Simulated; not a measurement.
H2O on a (110) slab of SiC (F-43m (No. 216)), 4 planes, outer planes SiC (top) and SiC (bottom), its top face closed with H, its bottom face closed with H, 1 a cell of 53.5 Å², relaxed and still whole (its atoms last):

```yaml
crystal:
  lattice:
    - [6.15000, 0.00000, 0.00000]
    - [0.00000, 8.69741, 0.00000]
    - [0.00000, 0.00000, 26.53011]
  atoms:
    - { symbol: Si, position: [0.25000, 0.75000, 0.34586] }
    - { symbol: Si, position: [0.25000, 0.25000, 0.34586] }
    - { symbol: Si, position: [0.75000, 0.75000, 0.34586] }
    - { symbol: Si, position: [0.75000, 0.25000, 0.34586] }
    - { symbol: C, position: [0.50000, 0.12500, 0.34586] }
    - { symbol: C, position: [0.50000, 0.62500, 0.34586] }
    - { symbol: C, position: [0.00000, 0.12500, 0.34586] }
    - { symbol: C, position: [0.00000, 0.62500, 0.34586] }
    - { symbol: Si, position: [0.50000, 0.50000, 0.40381] }
    - { symbol: Si, position: [0.50000, 0.00000, 0.40381] }
    - { symbol: Si, position: [0.00000, 0.50000, 0.40381] }
    - { symbol: Si, position: [0.00000, 0.00000, 0.40381] }
    - { symbol: C, position: [0.75000, 0.87500, 0.40381] }
    - { symbol: C, position: [0.75000, 0.37500, 0.40381] }
    - { symbol: C, position: [0.25000, 0.87500, 0.40381] }
    - { symbol: C, position: [0.25000, 0.37500, 0.40381] }
    - { symbol: Si, position: [0.75000, 0.24950, 0.46166] }
    - { symbol: Si, position: [0.74977, 0.74977, 0.46172] }
    - { symbol: Si, position: [0.25001, 0.24959, 0.46173] }
    - { symbol: Si, position: [0.25017, 0.74981, 0.46174] }
    - { symbol: C, position: [0.99993, 0.62541, 0.46183] }
    - { symbol: C, position: [0.00000, 0.12513, 0.46186] }
    - { symbol: C, position: [0.50000, 0.62509, 0.46190] }
    - { symbol: C, position: [0.50000, 0.12517, 0.46186] }
    - { symbol: Si, position: [0.99990, 0.99952, 0.51964] }
    - { symbol: Si, position: [0.00016, 0.49829, 0.51896] }
    - { symbol: Si, position: [0.50004, 0.99946, 0.51958] }
    - { symbol: Si, position: [0.49976, 0.49891, 0.51953] }
    - { symbol: C, position: [0.24998, 0.37751, 0.51888] }
    - { symbol: C, position: [0.25000, 0.87778, 0.51886] }
    - { symbol: C, position: [0.75006, 0.37765, 0.51887] }
    - { symbol: C, position: [0.74995, 0.87767, 0.51883] }
    - { symbol: H, position: [0.24998, 0.84781, 0.29924] }
    - { symbol: H, position: [0.25000, 0.34778, 0.29923] }
    - { symbol: H, position: [0.75002, 0.84781, 0.29924] }
    - { symbol: H, position: [0.75000, 0.34786, 0.29925] }
    - { symbol: H, position: [0.50001, 0.05283, 0.31180] }
    - { symbol: H, position: [0.49999, 0.55275, 0.31182] }
    - { symbol: H, position: [0.99999, 0.05285, 0.31180] }
    - { symbol: H, position: [0.00002, 0.55273, 0.31183] }
    - { symbol: H, position: [0.99964, 0.09691, 0.56630] }
    - { symbol: H, position: [0.99949, 0.59752, 0.56581] }
    - { symbol: H, position: [0.50033, 0.09692, 0.56626] }
    - { symbol: H, position: [0.50001, 0.59627, 0.56635] }
    - { symbol: H, position: [0.24728, 0.30653, 0.55330] }
    - { symbol: H, position: [0.25050, 0.80536, 0.55296] }
    - { symbol: H, position: [0.75187, 0.30501, 0.55292] }
    - { symbol: H, position: [0.74950, 0.80518, 0.55291] }
    - { symbol: O, position: [0.07780, 0.37650, 0.64185] }
    - { symbol: H, position: [0.04394, 0.47248, 0.62460] }
    - { symbol: H, position: [0.94471, 0.35072, 0.65955] }
```

These are results of DFT PBE+D3(BJ), scalar-relativistic, plane waves, PAW, not measurements. Plane waves to 420 eV, a k mesh through Γ of 3×2×1 on the computed 51-atom cell and Gaussian smearing (0.05 eV); no spin polarisation. The cell repeats along c with a dipole correction in the vacuum.

It binds with 0.19 eV a molecule against the clean slab and the free molecule (no zero-point or thermal terms); its shortest contact is H–H 1.92 Å. Take first-order desorption with no barrier to adsorption, no reaction on the face and an assumed prefactor of 10^13 s⁻¹.

Task: How long does a molecule stay at 473 K?

Result: τ = ν⁻¹·exp(E/k_BT) with k_BT = 0.0408 eV: E/k_BT = 4.7, so τ ≈ 1×10^-11 s. At about one hit a site a second (10⁻⁶ mbar) the coverage is near τ × 1 s⁻¹, so a layer needs more than atmospheric pressure.

Task: Where does its peak lie in a desorption experiment heated at 2 K/s?

Result: The peak obeys E/(k_B·T_p²) = (ν/β)·exp(−E/k_BT_p). Solving gives T_p ≈ 73 K (E/k_BT_p = 30.1). An error of 0.1 eV in E moves it by about 39 K, and larger molecules have larger prefactors, which lowers it.

Task: Is this physisorption or chemisorption?

Result: The tightest contact, O–Si 3.46 Å, is 1.96 times the sum of covalent radii, and deformation and lateral interaction add up to -0.01 eV; under 0.01 e cross the plane between them. This is physisorption.

Wall time of the runs, where recorded: PBE+D3(BJ) cell relaxation (2 atoms), 2.2 s on 2 threads; PBE+D3(BJ) single point (3 runs, 3 to 51 atoms), 3 to 30 s each on 4 threads; PBE+D3(BJ) relaxation (4 runs, 3 to 51 atoms), 51 s to 15 min each on 1 to 4 threads. They ran on various Intel Xeon processors (where recorded). Launch command of the longest: `dft run input.yaml --threads 4 --pin off --max-ram 10240MiB --backend cpu --events-out ev --progress --plain --runs-dir out`. This isn't a like-for-like benchmark. Some hosts were shared with other jobs. The program was a development build.
